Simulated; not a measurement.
ZnO (rock salt, Fm-3m) at seven volumes, DFT-PBEsol with PAW potentials, scaled uniformly. One row is withheld.

```json
[
 {"V (Å³/atom)": "8.824", "P (GPa)": "21.86", "gap on the k-mesh (eV)": "1.37"},
 {"V (Å³/atom)": "9.114", "P (GPa)": "?", "gap on the k-mesh (eV)": "?"},
 {"V (Å³/atom)": "9.405", "P (GPa)": "6.13", "gap on the k-mesh (eV)": "1.05"},
 {"V (Å³/atom)": "9.696", "P (GPa)": "0.02", "gap on the k-mesh (eV)": "0.90"},
 {"V (Å³/atom)": "9.987", "P (GPa)": "-5.15", "gap on the k-mesh (eV)": "0.76"},
 {"V (Å³/atom)": "10.278", "P (GPa)": "-9.54", "gap on the k-mesh (eV)": "0.64"},
 {"V (Å³/atom)": "10.569", "P (GPa)": "-13.26", "gap on the k-mesh (eV)": "0.52"}
]
```

Q: Fit the shown pressures and predict the withheld one.

A: P = (3/2)B₀(x^(7/2) − x^(5/2))[1 + (3/4)(B′ − 4)(x − 1)] with x = (V₀/V)^(2/3). Least squares on the six rows gives V₀ = 9.697 Å³/atom, B₀ = 187 GPa, B′ = 4.52. At V = 9.114, x = 1.0422 and P = 13.34 GPa. The run itself gave 13.34 GPa.

Q: Do the same for the gap.

A: A parabola in y = ln(V/V₀) gives E_g = 0.90 + (-4.7)y + (3)y² eV; at y = -0.0620 that is 1.20 eV. The run gave 1.20 eV.

This is a known high-pressure phase of the composition, computed here at zero pressure and temperature. The PBEsol relaxation kept the symmetry of its start; phonons on a q-mesh show no instability. The volume moved by 16 % from the start of the relaxation.

Potentials: the later of the program's two PAW sets.
